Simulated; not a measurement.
Input:

Input:
```yaml
crystal:
  lattice:
    - [4.3309824244, 0.0, 0.0]
    - [-2.1654912122, 3.7507408028, 0.0]
    - [0.0, 0.0, 5.1315742718]
  atoms:
    - { symbol: Te, position: [0.3333333333, 0.6666666667, 0.25] }
    - { symbol: Te, position: [0.6666666667, 0.3333333333, 0.75] }
    - { symbol: Mo, position: [0.0, 0.0, 0.0] }
    - { symbol: Mo, position: [0.0, 0.0, 0.5] }
kpoints:
  mp_grid: { grid: [11, 11, 8] }
basis: { xc_grid: 2 }
hamiltonian:
  xc: pbesol
  pseudopotentials: { kind: paw }
scf:
  occupations: { method: gaussian, width: 0.05 }
relax:
  f_tol: 0.002
  max_steps: 60
  cell: { stress_tol: 0.008 }
output: { eigenvalues: true }
```

Output (shortened):

```
Pseudopotential: Te, paw, valence charge 16
Pseudopotential: Mo, paw, valence charge 14
Functional definition: PBEsol
Crystal: 4 atoms, lattice volume = 83.359 Å³
Basis set: ecut = 420 eV, 1643 PW (Γ), exchange–correlation on 60×60×72 points (8 copies of the dense FFT grid, shifted against one another)
Bands: 36, of which v1, the nominal top of the filled ones, is band 30 counted from 1 (29 counted from 0)
Symmetry: 24 space group operations
Space group: P63/mmc (ITA 194), of the structure as read, at distance tolerance 4.4e-5 Å
k-points: 80 of 968
SCF 1 converged in 7 iterations: F = -23597.156770 eV  dr2 = 1.32e-8
relax step   1: F+E_penalty+E_count = -23597.15677020 eV  Δ(F+E_penalty+E_count) = +0.000e0 eV  max|allowed force component| = 3.036e-18 eV/Å  Δτ_max = 0.0000 Å  P = -0.074 GPa  Ω = 83.359 Å³  (7 SCF iters, dr2 threshold 1.00e-7 eV, accepted)
Crystal: 4 atoms, lattice volume = 83.519 Å³
SCF 2 converged in 6 iterations: F = -23597.158648 eV  dr2 = 5.11e-10
relax step   2: F+E_penalty+E_count = -23597.15864772 eV  Δ(F+E_penalty+E_count) = -1.878e-3 eV  max|allowed force component| = 2.963e-18 eV/Å  Δτ_max = 0.0000 Å  P = -0.129 GPa  Ω = 83.519 Å³  energy of the carried Pulay correction = -2.031e-5 eV  (6 SCF …
Crystal: 4 atoms, lattice volume = 83.356 Å³
Basis set: ecut = 420 eV, 1619 PW (Γ), exchange–correlation on 60×60×72 points (8 copies of the dense FFT grid, shifted against one another)
SCF 3 converged in 6 iterations: F = -23597.158832 eV  dr2 = 3.13e-10
relax step   3: F+E_penalty+E_count = -23597.15883202 eV  Δ(F+E_penalty+E_count) = -1.843e-4 eV  max|allowed force component| = 3.975e-18 eV/Å  Δτ_max = 0.0000 Å  P = +0.103 GPa  Ω = 83.356 Å³  energy of the carried Pulay correction = +1.147e-5 eV  (6 SCF …
Crystal: 4 atoms, lattice volume = 83.426 Å³
SCF 4 converged in 6 iterations: F = -23597.158835 eV  dr2 = 5.40e-11
relax step   4: F+E_penalty+E_count = -23597.15883539 eV  Δ(F+E_penalty+E_count) = -3.378e-6 eV  max|allowed force component| = 4.048e-18 eV/Å  Δτ_max = 0.0000 Å  P = -0.019 GPa  Ω = 83.426 Å³  energy of the carried Pulay correction = -3.466e-6 eV  (6 SCF …
Crystal: 4 atoms, lattice volume = 83.416 Å³
SCF 5 converged in 6 iterations: F = -23597.158839 eV  dr2 = 2.93e-12
relax step   5: F+E_penalty+E_count = -23597.15883870 eV  Δ(F+E_penalty+E_count) = -3.306e-6 eV  max|allowed force component| = 4.770e-18 eV/Å  Δτ_max = 0.0000 Å  P =  0.000 GPa  Ω = 83.416 Å³  energy of the carried Pulay correction = -1.264e-6 eV  (6 SCF …
Crystal: 4 atoms, lattice volume = 83.416 Å³
SCF 6 converged in 9 iterations: F = -23597.158835 eV  dr2 = 3.40e-17
relax step   6: F+E_penalty+E_count = -23597.15883452 eV  Δ(F+E_penalty+E_count) = +4.183e-6 eV  max|allowed force component| = 3.759e-18 eV/Å  Δτ_max = 0.0000 Å  P = +0.000 GPa  Ω = 83.416 Å³  stress off target by 4.83e-5 GPa  SCF on the basis re-selected at …
SCF converged after 9 iterations
Stability not checked: this state was not tested for a lower state beside it, because too few of the mixer's solves of this state at the end of the SCF gave a …
Free energy (F): -23597.158835 eV
Harris-Foulkes:  -23597.158835 eV  (|F-HF|=7.28e-12)
Internal energy: -23597.154242 eV  (E = F + TS)
E sigma→0 (E₀):  -23597.156538 eV
Entropy (-TS):   -0.004593 eV (-1.148 meV/atom)
Fermi energy:    16.037848 eV
--- Per-component energies (eV) ---
  E_band       = -569.639727
  E_kinetic    = 1253.524272
  E_local      = -3895.653398  (includes V_loc(G=0)·N_el)
  E_nonlocal   = -320.674547
  E_hartree    = 2059.118169
  E_xc         = -613.460021
  E_vxc        = -668.124529  (∫ρ·V_xc dr)
  E_paw        = -15461.457346  (= ΣΔE_a)
  E_vpaw       = -1056.947531  (= ΣTr[D̂ρ^β])
  E_aug_tail   = -0.000334  (compensation charges beyond the density's cutoff)
  E_ewald      = -6619.719267
  E_core_change = 1.168229  (= ΣΔE_core)
  E_smearing   = -0.004593  (= −TS)
  E_closure    = 0.000000  (closes the sum)
  Σ components = -23597.158835   (vs F -23597.158835, Δ=0.00e0)
--- Forces (eV/Å), atoms counted from 1 ---
  atom   1  Te     0.00000000     0.00000000     0.00000000
  atom   2  Te     0.00000000     0.00000000     0.00000000
  atom   3  Mo     0.00000000     0.00000000     0.00000000
  atom   4  Mo     0.00000000     0.00000000     0.00000000
  max |Σ_I F_I| component: 2.89e-18 eV/Å
--- Stress (GPa, compression-positive) ---
        0.000048       0.000000       0.000000
        0.000000       0.000048       0.000000
        0.000000       0.000000      -0.000025
  P = ⅓ Tr σ = 0.0000 GPa (0.000 kbar)
--- Band table (eV; the first three rows and the last of 80) ---
  k-point 0: bands = ["-44.9066", "-44.6637", "-21.6395", "-21.6395", "-21.6363", "-21.6318", "-21.6318", "-21.6281", "-21.6281", "-21.6221", "-21.6117", "-21.6117", "-19.9643", "-18.9879", "-18.9879", "-18.7757", "-18.7757", "-18.2751", "2.0707", "5.1049", …
  k-point 1: bands = ["-44.8976", "-44.6732", "-21.6410", "-21.6410", "-21.6354", "-21.6332", "-21.6332", "-21.6257", "-21.6257", "-21.6225", "-21.6112", "-21.6112", "-19.9051", "-18.9800", "-18.9800", "-18.7840", "-18.7840", "-18.3452", "2.1483", "4.8972", …
  k-point 2: bands = ["-44.8718", "-44.7000", "-21.6431", "-21.6431", "-21.6364", "-21.6364", "-21.6333", "-21.6235", "-21.6209", "-21.6209", "-21.6105", "-21.6105", "-19.7345", "-18.9575", "-18.9575", "-18.8075", "-18.8075", "-18.5420", "2.3768", "4.3980", …
  k-point 79: bands = ["-44.7862", "-44.7862", "-21.6396", "-21.6396", "-21.6339", "-21.6339", "-21.6242", "-21.6242", "-21.6131", "-21.6131", "-21.6127", "-21.6127", "-19.1488", "-19.1488", "-18.9088", "-18.9088", "-18.9003", "-18.9003", "3.8534", "3.8534", …
--- Relaxed structure (5 steps of the walk, 5 accepted, 1 SCFs on fresh bases) ---
  F+E_penalty+E_count = -23597.15883452 eV   max|allowed force component| = 3.759e-18 eV/Å   (the final SCF, on the basis selected at the relaxed cell)
  cell:  # Å, volume = 83.4159 Å³
    - [4.344991937521159, 0.0, 0.0]
    - [-2.1724959687605794, 3.762873397131892, 0.0]
    - [0.0, 0.0, 5.101999908420119]
  atoms:
    - { symbol: Te, position: [0.3333333333333333, 0.6666666666666667, 0.25] }
    - { symbol: Te, position: [0.6666666666666667, 0.3333333333333333, 0.75] }
    - { symbol: Mo, position: [0.0, 0.0, 0.0] }
    - { symbol: Mo, position: [0.0, 0.0, 0.5] }
```

Cost: around 90 core-seconds (rough) on shared cores.

Space group P6_3/mmc (NiAs type). The workflow started from a Materials Project entry (that database holds measured and hypothetical structures alike); the Crystallography Open Database copy checked does not list it. Its standing as an ambient phase is unchecked. The PBEsol relaxation kept the symmetry of its start; its stability against distortions is not shown here. The run is not spin-polarised. Its formation energy is positive at this level, so the cell may be metastable or incomplete. Spin–orbit coupling is left out wherever it is not named.

Potentials: the later of the program's two PAW sets.

The program is a plane-wave DFT code.
